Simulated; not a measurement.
EuO (rock salt, Fm-3m) at seven volumes, DFT-PBEsol with PAW potentials, scaled uniformly. One row is withheld.

```
V (Å³/atom)  P (GPa)
-----------  -------
13.949         12.92
14.409          7.68
14.869          3.55
15.329          0.01
15.789             ?
16.249         -5.82
16.709         -7.89
```

### Question
Fit the shown pressures and predict the withheld one.

### Answer
P = (3/2)B₀(x^(7/2) − x^(5/2))[1 + (3/4)(B′ − 4)(x − 1)] with x = (V₀/V)^(2/3). Least squares on the six rows gives V₀ = 15.317 Å³/atom, B₀ = 111 GPa, B′ = 4.57. At V = 15.789, x = 0.9800 and P = -3.14 GPa. The run itself gave -3.14 GPa.

Symmetry was held in the PBEsol relaxation. The final state is ferromagnetic, chosen from 4 collinear starts compared on coarse meshes (ties went to the first, and starts can fall back to one state), not a proven ground state. Textbook magnetic order: ferromagnetic. The 4f shell is in the valence, and the state reached may lie above the lowest one. No Hubbard U is applied, and the state reached is metallic, whereas real EuO is a semiconductor. Spin–orbit coupling is left out wherever it is not named.

Potentials: the later of the program's two PAW sets.
